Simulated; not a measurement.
Data:

TiO2:
```
TiO2
1.0
    5.97585     0.00000     0.00000
    0.00000     3.77219     0.00000
    0.00000     0.00000     9.04219
Ti O
4 8
Direct
  0.49478   0.25000   0.86395
  0.50522   0.75000   0.13605
  0.00522   0.75000   0.36395
  0.99478   0.25000   0.63605
  0.46778   0.75000   0.91736
  0.53222   0.25000   0.08264
  0.03222   0.25000   0.41736
  0.96778   0.75000   0.58264
  0.74805   0.25000   0.75929
  0.25195   0.75000   0.24071
  0.75195   0.75000   0.25929
  0.24805   0.25000   0.74071
```

This is the PBE-relaxed structure. Tensor components refer to the Cartesian frame of this cell.

Question: All from PBE (plane waves, PAW), unless another level is named. Give the formation energy from the elements (no fitted shifts).

Answer: -3.02 eV/atom.

Question: And the band gap?

Answer: 2.95 eV (indirect).

Question: And the weight of the valence-edge state by species (Voronoi cells)?

Answer: O 97 %, Ti 3 %.

Question: What about the conduction-band minimum?

Answer: at Γ.

Question: What about the weight of the conduction-edge state by species (Voronoi cells)?

Answer: Ti 83 %, O 17 %.

Question: Next, the valence-band maximum?

Answer: on the Y–Γ line, 35 % of the way from Y (k = 0.000, 0.323, 0.000).

Space group Pnma. The first step of the workflow began from a Materials Project structure, measured or hypothetical; the Crystallography Open Database files this formula in space group No. 62, but the cells were not matched. It is not the phase usual at ambient conditions (space group No. 61, 136, 141). The cell was relaxed with PBE under the symmetry of its start; its stability against distortions is not shown here. No spin polarisation was allowed. The references are the lowest solids computed at this level, not always the standard phases (solids in place of the gases).

Potentials: the later of the program's two PAW sets.
